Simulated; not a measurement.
Ba₂TaBiO₆:
Space group R-3, hexagonal axes (No. 148); a = b = 6.094 Å, c = 14.717 Å, α = β = 90.00°, γ = 120.00°

```csv
atom,site,symmetry,x,y,z
Ba,6c,3.,0.0000,0.0000,0.2511
Ta,3b,-3.,0.0000,0.0000,0.5000
Bi,3a,-3.,0.0000,0.0000,0.0000
O,18f,1,0.1285,0.3633,0.0888
```
(The calculation used a cell of 10 atoms; values per cell refer to that cell.)

Relaxed at zero pressure with DFT-r²SCAN with PAW potentials.

Problem. The volume is raised by 9 % and shape and atoms relax at that volume. What pressure results, and how do the axes share the change?

Solution. -9.7 GPa; a 2.6 %, b 2.6 %, c 3.5 %; the energy rises by 46 meV/atom.

Problem. The gap sampled on the k-mesh is 2.91 eV before. And after?

Solution. 3.09 eV.

Problem. Give the new structure.

Solution. 
Space group R-3, hexagonal axes (No. 148); a = b = 6.2546 Å, c = 15.2288 Å, α = β = 90.00°, γ = 120.00°

| atom | site | symmetry | x | y | z |
|---|---|---|---|---|---|
| Ba | 6c | 3. | 0.0000 | 0.0000 | 0.2517 |
| Ta | 3b | -3. | 0.0000 | 0.0000 | 0.5000 |
| Bi | 3a | -3. | 0.0000 | 0.0000 | 0.0000 |
| O | 18f | 1 | 0.1365 | 0.3654 | 0.0899 |

The phase is kept; no other phase was compared at this pressure.

The workflow started from a Materials Project entry (that database holds measured and hypothetical structures alike); the Crystallography Open Database copy checked does not list it. Whether it is the stable phase at ambient conditions was not checked. Symmetry was held in the r²SCAN relaxation; its stability against distortions is not shown here. No spin polarisation was allowed. Scalar-relativistic: spin–orbit coupling is off unless named, which matters more the heavier the elements.

Potentials: the later of the program's two PAW sets.
